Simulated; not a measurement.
Mn: collinear spin orders tried at one geometry (relaxed with r²SCAN+D4), each a single point on a coarse k-mesh and not all checked for lower states; spin gives the starting moment in μB.

A:
```yaml
crystal:
  lattice:
    - [5.09102, 1.38975, 0.00000]
    - [-5.09102, 1.38975, 0.00000]
    - [-2.27625, 0.00000, 4.24212]
  atoms:
    - { symbol: Mn, position: [0.37500, 0.62500, 0.04167], spin: 3.8 }
    - { symbol: Mn, position: [0.62500, 0.37500, 0.95833], spin: 3.8 }
    - { symbol: Mn, position: [0.87500, 0.12500, 0.54167], spin: -3.8 }
    - { symbol: Mn, position: [0.12500, 0.87500, 0.45833], spin: -3.8 }
```

B:
```yaml
crystal:
  lattice:
    - [2.77950, 0.00000, 0.00000]
    - [-1.38975, 2.40712, 0.00000]
    - [0.00000, 0.00000, 4.48600]
  atoms:
    - { symbol: Mn, position: [0.33333, 0.66667, 0.00000], spin: 3.8 }
    - { symbol: Mn, position: [0.66667, 0.33333, 0.50000], spin: -3.8 }
```

C:
```yaml
crystal:
  lattice:
    - [2.77950, 0.00000, 0.00000]
    - [-1.38975, 2.40712, 0.00000]
    - [0.00000, 0.00000, 8.97201]
  atoms:
    - { symbol: Mn, position: [0.33333, 0.66667, 0.87500], spin: 3.8 }
    - { symbol: Mn, position: [0.66667, 0.33333, 0.12500], spin: 3.8 }
    - { symbol: Mn, position: [0.33333, 0.66667, 0.37500], spin: -3.8 }
    - { symbol: Mn, position: [0.66667, 0.33333, 0.62500], spin: -3.8 }
```

D:
```yaml
crystal:
  lattice:
    - [4.48600, 0.00000, 0.00000]
    - [0.00000, 2.77950, 0.00000]
    - [0.00000, 0.00000, 4.81424]
  atoms:
    - { symbol: Mn, position: [0.75000, 0.50000, 0.16667], spin: 3.8 }
    - { symbol: Mn, position: [0.25000, 0.50000, 0.83333], spin: 3.8 }
    - { symbol: Mn, position: [0.75000, 0.00000, 0.66667], spin: -3.8 }
    - { symbol: Mn, position: [0.25000, 0.00000, 0.33333], spin: -3.8 }
```

E:
```yaml
crystal:
  lattice:
    - [2.77950, 0.00000, 0.00000]
    - [-1.38975, 2.40712, 0.00000]
    - [0.00000, 0.00000, 4.48600]
  atoms:
    - { symbol: Mn, position: [0.33333, 0.66667, 0.25000], spin: 3.8 }
    - { symbol: Mn, position: [0.66667, 0.33333, 0.75000], spin: 3.8 }
```

Task: Put the candidates in order of energy, lowest first, for DFT-r²SCAN+D4 with PAW potentials.

Result: D (0 meV/atom), A (92 meV/atom), C (116 meV/atom), B (163 meV/atom), E (188 meV/atom)

Largest site moments (Löwdin): A 3.95, B 3.95, C 3.87, D 4.04, E 3.88 μB.

Space group P6₃/mmc (hcp), spins left aside. The cell is a constructed one: a structure type filled with these elements; neither database checked (COD, Materials Project) lists it. It is not the phase usual at ambient conditions (space group No. 217). All five candidates keep the same hexagonal geometry, with no relaxation for each spin order; its stability against distortions is not shown here. The runs shown start from the moments given; the last run of the workflow is antiferromagnetic, chosen from 5 collinear starts compared on coarse meshes (ties went to the first, and starts can fall back to one state), not a proven ground state. For itinerant 3d metals, meta-GGAs of the SCAN family and hybrids are commonly reported to give too large moments. The pairwise dispersion correction was not fitted to metals.

Potentials: the earlier of the program's two PAW sets. The files were generated under PBE; for other functionals the program regenerates the frozen cores, and for LDA and PBEsol the local potential too.
